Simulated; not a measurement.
With r²SCAN+D4 in a plane-wave PAW code, Si$_{2}$MoN$_{4}$ in the hexagonal phase (P6_3/mmc; Mo on 2c, N on 4f, Si on 4f, N on 4e) relaxes to a = 2.887 Å, c = 20.832 Å. Mo has 6 nearest neighbours from 2.08 Å (trigonal prismatic); Si has 4 nearest neighbours from 1.73 Å (tetrahedral); N on 4e has 3 nearest neighbours from 1.74 Å (trigonal pyramidal). Its formation energy from the elements is -1.13 eV/atom, with no fitted shifts.

The Kohn–Sham gap is 1.84 eV (indirect). The valence maximum lies at Γ and the conduction minimum on the H–K line, 6 % of the way from H (4 equivalent valleys). The screened hybrid HSE06 puts the gap at 2.32 eV. Gap from r²SCAN+D4 with spin–orbit coupling: 1.84 eV. The hole mass is 1.1, 1.1, 1.4 mₑ (principal values). The magnetic state found is non-magnetic (starting moments vanished).

Bader charges are Mo +1.78, N -2.38 to -1.70, Si +3.19 e.

The start of the workflow was typed in or built on a structure type; neither database checked (COD, Materials Project) lists it. Its standing as an ambient phase is unchecked. Symmetry was held in the r²SCAN+D4 relaxation; whether a distortion lowers the energy is not shown. The workflow began spin-polarised and lost its moments. The references are the lowest solids computed at this level, not always the standard phases (solids in place of the gases). Spin–orbit coupling is left out wherever it is not named.

Potentials: the later of the program's two PAW sets.
